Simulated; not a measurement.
Input:

Input:
```yaml
crystal:
  lattice:
    - [-1.9749593912, 1.9749593912, 4.3376662835]
    - [1.9749593912, -1.9749593912, 4.3376662835]
    - [1.9749593912, 1.9749593912, -4.3376662835]
  atoms:
    - { symbol: Sc, position: [0.0, 0.0, 0.0] }
    - { symbol: Al, position: [0.75, 0.25, 0.5] }
    - { symbol: Al, position: [0.25, 0.75, 0.5] }
    - { symbol: Al, position: [0.5, 0.5, 0.0] }
kpoints:
  mp_grid: { grid: [15, 15, 15] }
basis: { xc_grid: 2 }
hamiltonian:
  xc: lda
  pseudopotentials: { kind: paw }
scf:
  occupations: { method: gaussian, width: 0.1 }
relax:
  f_tol: 0.002
  max_steps: 60
  cell: { stress_tol: 0.015 }
output: { eigenvalues: true }
```

Output (shortened):

```
Pseudopotential: Sc, paw, valence charge 11
Pseudopotential: Al, paw, valence charge 3
Functional definition: SPW92
Crystal: 4 atoms, lattice volume = 67.676 Å³
Basis set: ecut = 420 eV, 1355 PW (Γ), exchange–correlation on 72×72×72 points (8 copies of the dense FFT grid, shifted against one another)
Bands: 14, of which v1, the nominal top of the filled ones, is band 10 counted from 1 (9 counted from 0)
Symmetry: 16 space group operations
Space group: I4/mmm (ITA 139), of the structure as read, at distance tolerance 4.1e-5 Å
k-points: 288 of 3375
SCF iter   1: F=—  HF=-3629.233754 eV  |F-HF|=—  |Δ(HF+E_count)|=         —  Δρ=4.68e-3  dr2=1.71e-2  ethr=1.77e-3  ⟨swp⟩=5.5  Hψ=24534  notcnv=0
preconditioner: auto → Kerker (q_TF=auto, 2.227 Å⁻¹)
SCF iter   2: F=—  HF=-3629.229852 eV  |F-HF|=—  |Δ(HF+E_count)|=   3.90e-3  Δρ=2.35e-3  dr2=4.77e-3  ethr=8.55e-5  ⟨swp⟩=1.7  Hψ=6645  notcnv=0  defer=1
SCF iter   3: F=—  HF=-3629.228642 eV  |F-HF|=—  |Δ(HF+E_count)|=   1.21e-3  Δρ=8.73e-4  dr2=6.89e-4  ethr=2.39e-5  ⟨swp⟩=1.9  Hψ=5347  notcnv=0  defer=1
SCF iter   4: F=—  HF=-3629.228405 eV  |F-HF|=—  |Δ(HF+E_count)|=   2.36e-4  Δρ=1.26e-4  dr2=1.11e-5  ethr=3.44e-6  ⟨swp⟩=2.1  Hψ=5494  notcnv=0  defer=1
SCF iter   5: F=—  HF=-3629.228402 eV  |F-HF|=—  |Δ(HF+E_count)|=   3.00e-6  Δρ=2.74e-5  dr2=6.06e-7  ethr=5.54e-8  ⟨swp⟩=2.3  Hψ=5688  notcnv=0  defer=1
SCF iter   6: F=-3629.228402 eV  HF=-3629.228402 eV  |F-HF|=1.70e-8  |Δ(HF+E_count)|=   1.05e-7  Δρ=4.76e-6  dr2=2.17e-8  ethr=5.00e-10  ⟨swp⟩=5.5  Hψ=18499  notcnv=0
SCF 1 converged in 6 iterations: F = -3629.228402 eV  dr2 = 2.17e-8
relax step   1: F+E_penalty+E_count = -3629.22840235 eV  Δ(F+E_penalty+E_count) = +0.000e0 eV  max|allowed force component| = 5.204e-18 eV/Å  Δτ_max = 0.0000 Å  P = +0.005 GPa  Ω = 67.676 Å³  (6 SCF iters, dr2 threshold 1.00e-7 eV, accepted)
Crystal: 4 atoms, lattice volume = 67.653 Å³
iter 1 solved again at ethr=2.56e-8 eV; its pass at ethr=3.10e-3 eV (dr2=5.12e-6 eV) is discarded
SCF iter   1: F=—  HF=-3629.228460 eV  |F-HF|=—  |Δ(HF+E_count)|=         —  Δρ=9.00e-5  dr2=6.68e-6  ethr=2.56e-8  ⟨swp⟩=2.2  Hψ=26888  notcnv=0
preconditioner: auto → Kerker (q_TF=auto, 2.227 Å⁻¹)
SCF iter   2: F=—  HF=-3629.228459 eV  |F-HF|=—  |Δ(HF+E_count)|=   1.10e-6  Δρ=5.16e-5  dr2=2.12e-6  ethr=2.56e-8  ⟨swp⟩=1.1  Hψ=4089  notcnv=0
SCF iter   3: F=-3629.228458 eV  HF=-3629.228459 eV  |F-HF|=3.12e-8  |Δ(HF+E_count)|=   4.67e-7  Δρ=7.66e-6  dr2=5.31e-8  ethr=3.42e-10  ⟨swp⟩=2.7  Hψ=14642  notcnv=0
SCF 2 converged in 3 iterations: F = -3629.228458 eV  dr2 = 5.31e-8
relax step   2: F+E_penalty+E_count = -3629.22845849 eV  Δ(F+E_penalty+E_count) = -5.615e-5 eV  max|allowed force component| = 5.204e-18 eV/Å  Δτ_max = 0.0000 Å  P = +0.020 GPa  Ω = 67.653 Å³  energy of the carried Pulay correction = +3.004e-6 eV  (3 SCF …
Crystal: 4 atoms, lattice volume = 67.671 Å³
iter 1 solved again at ethr=1.38e-9 eV; its pass at ethr=3.10e-3 eV (dr2=2.76e-7 eV) is discarded
SCF iter   1: F=—  HF=-3629.228470 eV  |F-HF|=—  |Δ(HF+E_count)|=         —  Δρ=2.55e-5  dr2=4.13e-7  ethr=1.38e-9  ⟨swp⟩=2.4  Hψ=27169  notcnv=0
preconditioner: auto → Kerker (q_TF=auto, 2.227 Å⁻¹)
SCF iter   2: F=—  HF=-3629.228470 eV  |F-HF|=—  |Δ(HF+E_count)|=   9.33e-8  Δρ=1.39e-5  dr2=1.21e-7  ethr=1.38e-9  ⟨swp⟩=2.4  Hψ=5428  notcnv=0
SCF iter   3: F=-3629.228470 eV  HF=-3629.228470 eV  |F-HF|=3.93e-9  |Δ(HF+E_count)|=   3.07e-8  Δρ=2.78e-6  dr2=5.93e-9  ethr=1.20e-10  ⟨swp⟩=2.5  Hψ=14049  notcnv=0
SCF 3 converged in 3 iterations: F = -3629.228470 eV  dr2 = 5.93e-9
relax step   3: F+E_penalty+E_count = -3629.22847006 eV  Δ(F+E_penalty+E_count) = -1.157e-5 eV  max|allowed force component| = 5.204e-18 eV/Å  Δτ_max = 0.0000 Å  P = +0.000 GPa  Ω = 67.671 Å³  energy of the carried Pulay correction = -1.424e-6 eV  (3 SCF …
Crystal: 4 atoms, lattice volume = 67.671 Å³
iter 1 solved again at ethr=8.59e-9 eV; its pass at ethr=3.10e-3 eV (dr2=1.72e-6 eV) is discarded
SCF iter   1: F=—  HF=-3629.228474 eV  |F-HF|=—  |Δ(HF+E_count)|=         —  Δρ=3.12e-6  dr2=6.21e-9  ethr=8.59e-9  ⟨swp⟩=2.9  Hψ=34837  notcnv=0
preconditioner: auto → Kerker (q_TF=auto, 2.227 Å⁻¹)
SCF iter   2: F=—  HF=-3629.228474 eV  |F-HF|=—  |Δ(HF+E_count)|=  4.11e-10  Δρ=1.58e-6  dr2=1.32e-9  ethr=3.11e-11  ⟨swp⟩=2.4  Hψ=6260  notcnv=0
SCF iter   3: F=—  HF=-3629.228474 eV  |F-HF|=—  |Δ(HF+E_count)|=  5.64e-11  Δρ=6.23e-7  dr2=2.43e-10  ethr=6.62e-12  ⟨swp⟩=1.0  Hψ=4032  notcnv=0
SCF iter   4: F=-3629.228474 eV  HF=-3629.228474 eV  |F-HF|=4.55e-13  |Δ(HF+E_count)|=  4.96e-11  Δρ=7.01e-8  dr2=1.55e-12  ethr=1.00e-12  ⟨swp⟩=3.7  Hψ=17489  notcnv=0
SCF 4 converged in 4 iterations: F = -3629.228474 eV  dr2 = 1.55e-12
relax step   4: F+E_penalty+E_count = -3629.22847386 eV  Δ(F+E_penalty+E_count) = -3.804e-6 eV  max|allowed force component| = 6.939e-18 eV/Å  Δτ_max = 0.0000 Å  P = +0.000 GPa  Ω = 67.671 Å³  stress off target by 7.12e-4 GPa  SCF on the basis re-selected at …
basis re-selected at this cell: Δ(F+E_penalty+E_count) = -3.804e-6 eV, ΔP = +0.000 GPa vs the last step
the relaxation is at rest under the 16 symmetry operations that the run kept from its start: a minimum is not shown …
SCF converged after 4 iterations
Stability not checked: this state was not tested for a lower state beside it, because too few of the mixer's solves of this state at the end of the SCF gave a …
Free energy (F): -3629.228474 eV
Harris-Foulkes:  -3629.228474 eV  (|F-HF|=4.55e-13)
Internal energy: -3629.218008 eV  (E = F + TS)
E sigma→0 (E₀):  -3629.223241 eV
Entropy (-TS):   -0.010466 eV (-2.616 meV/atom)
Fermi energy:    8.704534 eV
--- Per-component energies (eV) ---
  E_band       = -125.854706
  E_kinetic    = 333.680517
  E_local      = -1005.474173  (includes V_loc(G=0)·N_el)
  E_nonlocal   = 120.730898
  E_hartree    = 387.168092
  E_xc         = -222.951506
  E_vxc        = -218.791035  (∫ρ·V_xc dr)
  E_paw        = -2240.731816  (= ΣΔE_a)
  E_vpaw       = -130.337083  (= ΣTr[D̂ρ^β])
  E_aug_tail   = -0.000002  (compensation charges beyond the density's cutoff)
  E_ewald      = -1002.112091
  E_core_change = 0.472072  (= ΣΔE_core)
  E_smearing   = -0.010466  (= −TS)
  E_closure    =  0.000000  (closes the sum)
  Σ components = -3629.228474   (vs F -3629.228474, Δ=0.00e0)
  [band-id]    e_kinetic+e_local+e_nonlocal+2·e_hartree+e_vxc+e_vpaw+e_augmentation_tail = -125.854694   (vs E_band -125.854706, Δ=1.18e-5)
--- Forces (eV/Å), atoms counted from 1 ---
  atom   1  Sc     0.00000000     0.00000000     0.00000000
  atom   2  Al     0.00000000     0.00000000     0.00000000
  atom   3  Al     0.00000000     0.00000000     0.00000000
  atom   4  Al     0.00000000     0.00000000     0.00000000
  max |Σ_I F_I| component: 1.73e-18 eV/Å
--- Stress (GPa, compression-positive) ---
        0.000712       0.000000       0.000000
        0.000000       0.000712       0.000000
        0.000000       0.000000      -0.000560
  P = ⅓ Tr σ = 0.0003 GPa (0.003 kbar)
--- Band table (eV; the first three rows and the last of 288) ---
  k-point 0: bands = ["-39.4582", "-18.4586", "-18.4354", "-18.4354", "-0.9022", "6.1581", "6.4828", "7.6699", "7.6699", "7.7547", "10.3888", "10.4413", "10.4413", "10.4787"]
  k-point 1: bands = ["-39.4580", "-18.4584", "-18.4374", "-18.4371", "-0.8141", "6.2315", "6.3980", "7.3120", "7.6254", "7.6927", "9.6018", "10.6341", "10.8523", "11.0318"]
  k-point 2: bands = ["-39.4575", "-18.4576", "-18.4430", "-18.4417", "-0.5520", "6.1875", "6.4306", "6.6178", "7.3355", "7.7428", "8.6349", "11.0770", "11.2164", "11.3238"]
  k-point 287: bands = ["-39.4580", "-18.4659", "-18.4381", "-18.4360", "0.7249", "1.6337", "6.5481", "7.7929", "7.8210", "9.2234", "10.1281", "10.2189", "10.6647", "12.4836"]
--- Relaxed structure (3 steps of the walk, 3 accepted, 1 SCFs on fresh bases) ---
  F+E_penalty+E_count = -3629.22847386 eV   max|allowed force component| = 6.939e-18 eV/Å   (the final SCF, on the basis selected at the relaxed cell)
  cell:  # Å, volume = 67.6714 Å³
    - [-1.9761879650659484, 1.9761879650659484, 4.332004544935269]
    - [1.9761879650659484, -1.9761879650659484, 4.332004544935269]
    - [1.9761879650659484, 1.9761879650659484, -4.332004544935269]
  atoms:
    - { symbol: Sc, position: [0.0, 0.0, 0.0] }
    - { symbol: Al, position: [0.75, 0.25, 0.5] }
    - { symbol: Al, position: [0.25, 0.75, 0.5] }
    - { symbol: Al, position: [0.49999999999999994, 0.49999999999999994, 0.0] }
```

Cost: very roughly 80 core-seconds on shared cores.

The first step of the workflow began from a Materials Project structure, measured or hypothetical; the Crystallography Open Database copy checked does not list it. Its standing as an ambient phase is unchecked. The cell was relaxed with LDA under the symmetry of its start; whether a distortion lowers the energy is not shown. The run is not spin-polarised.

Potentials: the later of the program's two PAW sets.

The program is a plane-wave DFT code.
